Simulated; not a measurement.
# Computed properties of RbCaH₃

RbCaH3:
```cif
data_H3CaRb
_chemical_formula_sum 'Rb1 Ca1 H3'
_space_group_name_H-M_alt 'Pm-3m'
_space_group_IT_number 221
_space_group_name_Hall '-P 4 2 3'
_cell_length_a 4.52650
_cell_length_b 4.52650
_cell_length_c 4.52650
_cell_angle_alpha 90.000
_cell_angle_beta 90.000
_cell_angle_gamma 90.000
loop_
_atom_site_label
_atom_site_type_symbol
_atom_site_symmetry_multiplicity
_atom_site_Wyckoff_symbol
_atom_site_fract_x
_atom_site_fract_y
_atom_site_fract_z
_atom_site_occupancy
Rb1 Rb 1 a 0.00000 0.00000 0.00000 1
Ca1 Ca 1 b 0.50000 0.50000 0.50000 1
H1 H 3 c 0.00000 0.50000 0.50000 1
```

Space group Pm-3m (No. 221), cubic perovskite; conventional cell a = b = c = 4.526 Å, α = β = γ = 90.00°.

Method: DFT-HSE06 with PAW potentials. Geometry: relaxed at this level of theory. Other levels are named where they apply.

### Cell and energy

* **Volume per atom**: 18.55 Å³
* **Density**: 2.30 g/cm³

### Electronic structure

Band gap: 4.46 eV (direct)
Valence-band maximum: at M
Conduction-band minimum: at M (3 equivalent valleys)
Gap with spin–orbit coupling: 4.45 eV (at the special points and the edges found without it)

### Mechanics

* **Bulk modulus (Birch–Murnaghan fit)**: 25.1 GPa
* **Pressure derivative B′**: 3.7

### Charges

Bader charges: Rb +0.79, Ca +1.51, H -0.76 e

The workflow started from a Materials Project entry (that database holds measured and hypothetical structures alike); the Crystallography Open Database files this formula in space group No. 221, but the cells were not matched. Whether it is the stable phase at ambient conditions was not checked. Symmetry was held in the HSE06 relaxation; its stability against distortions is not shown here. The hybrid was solved on a coarse mesh, the path and, where they were found, the r²SCAN edge points; its band edges are the extreme levels among these. Scalar-relativistic: spin–orbit coupling is off unless named, which matters more the heavier the elements.

Potentials: the later of the program's two PAW sets.
